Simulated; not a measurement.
A: hypothetical SiC (space group Pnma), a = 5.814 Å, b = 3.125 Å, c = 5.189 Å, α = 90.00°, β = 90.00°, γ = 90.00°
B: Al$_{5}$W (space group P6_322), a = 4.8763 Å, b = 4.8763 Å, c = 8.8266 Å, α = 90.00°, β = 90.00°, γ = 120.00°
C: Pb2Au (space group I4/mcm), a = 7.324 Å, b = 7.324 Å, c = 5.675 Å, α = 90.00°, β = 90.00°, γ = 90.00°
D: Ta2O5 (space group Pmmm), a = 3.670 Å, b = 3.859 Å, c = 6.433 Å, α = 90.00°, β = 90.00°, γ = 90.00°

Scan: energy against volume (even scaling of the relaxed cell, symmetry kept). All come from one method, each on a k mesh of its own. Al5W is run without spin polarisation. All were relaxed with their symmetry unable to fall. SiC was placed on the given prototype; in this space group it isn't among the measured cells at hand, so it is a hypothetical phase, unless it forms under other conditions; the measured ambient cells at hand have space group No. 186 or 216. Spin-orbit coupling is left out. Ta2O5 is run without spin polarisation. The relaxation of Pb2Au began in Ibam and ended in this group. The relaxation of Ta2O5 began in Pccm and ended in this group. This structure of Al5W comes from the Materials Project and wasn't matched to a measured cell, so whether it has been observed is unchecked. Where atoms approach within three quarters of the sum of covalent radii the PAW spheres overlap much, and the results are unchecked.

**Question.** Rank these by bulk modulus at fixed cell shape (fitted) (highest first), as PBEsol (plane waves to 420 eV, PAW, scalar-relativistic) gives it.

**Answer.** D (242 GPa), A (182 GPa), B (132 GPa), C (68.5 GPa)

(Under strain, the slope of the energy per volume gives the stress and its curvature an elastic modulus.)
